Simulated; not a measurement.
Hf₂F₂N:
```
CELL_PARAMETERS angstrom
      3.26581     0.00000     0.00000
     -1.63291     2.82828     0.00000
      0.00000     0.00000    36.00000
ATOMIC_POSITIONS crystal
  F  0.33333 0.66667 0.43097
  Hf 0.66667 0.33333 0.46822
  N  0.00000 0.00000 0.50000
  Hf 0.33333 0.66667 0.53178
  F  0.66667 0.33333 0.56903
```
Free-standing layer in the xy plane with vacuum along z and no interaction between images.

Relaxed with PBE.

Problem. All from plane-wave PAW PBE, unless another level is named. Give the electronic character.

Solution. metallic.

Problem. What about the work function?

Solution. 3.23 eV.

Problem. Next, the gap with spin–orbit coupling?

Solution. none.

Space group P-3m1 (M2XT2 MXene (fcc sites)-type). The layer was typed in or built on a layer type; whether it exists free-standing was not checked. The cell was relaxed with PBE under the symmetry of its start; whether a distortion lowers the energy is not shown. The workflow began spin-polarised and lost its moments. Spin–orbit coupling is left out wherever it is not named.

Potentials: the later of the program's two PAW sets.
